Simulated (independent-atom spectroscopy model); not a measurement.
**ZnPt₃: ion backscattering**

Material: ZnPt₃, density 18.312 g/cm³ (from a cell in the Crystallography Open Database). Calculated for a thin film: kinematic factor at the mean atomic weight, Rutherford cross section in the laboratory frame with L'Ecuyer screening, area = atoms × cross section. Energy loss, isotope splitting and nuclear resonances are left out, resolution is ideal, and atoms about as light as the ion give no peak.

Conditions: 2.3 MeV ⁴He ions, scattering angle 120°.

| energy (keV) | assignment | relative intensity | kinematic factor | cross section (b/sr) |
| --- | --- | --- | --- | --- |
| 1914 | Zn | 5.0 | 0.8320 | 1.55 |
| 2163 | Pt | 100.0 | 0.9403 | 10.4 |

**Question.** How do the shares of the listed intensity compare with the atomic fractions?

**Answer.** Pt: 95.3 % of the intensity, 75.0 % of the atoms; Zn: 4.7 % of the intensity, 25.0 % of the atoms. The Rutherford cross section grows roughly as Z².
